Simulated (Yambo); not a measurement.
```
CELL_PARAMETERS angstrom
      3.28659     0.00000     0.00000
     -1.64329     2.84627     0.00000
      0.00000     0.00000    16.30000
ATOMIC_POSITIONS crystal
  Se 0.33333 0.66667 0.89661
  Se 0.33333 0.66667 0.10339
  W  0.66667 0.33333 0.00000
```

The layer was cut from Materials Project entry mp-1821 and relaxed with PBE+D3(BJ) in a cell 16.3 Å high, with the Coulomb interaction truncated along z.

Problem. Where are the main features of Im α from RPA with local fields on PBE bands (Yambo; 24×24×1 mesh, 59 bands, 2 Ry local-field block, 0.2 eV broadening; field along x)?

Solution. Peaks at 2.8 eV (10), 3.8 eV (9.1), 9.1 eV (2.1), 10.9 eV (2.2), heights in brackets (Å). α is the in-plane polarisability per area of the layer, a length; absorbance is 4πω Im α/c. Structure narrower than a few tenths of an eV can come from the finite k mesh. Convergence of the RPA response with its 24×24×1 mesh was not tested. No excitonic effects at this level. Spin-orbit coupling is left out, which matters for elements this heavy: edges can move by tenths of an eV.

The potentials are those of PseudoDojo's stringent table.
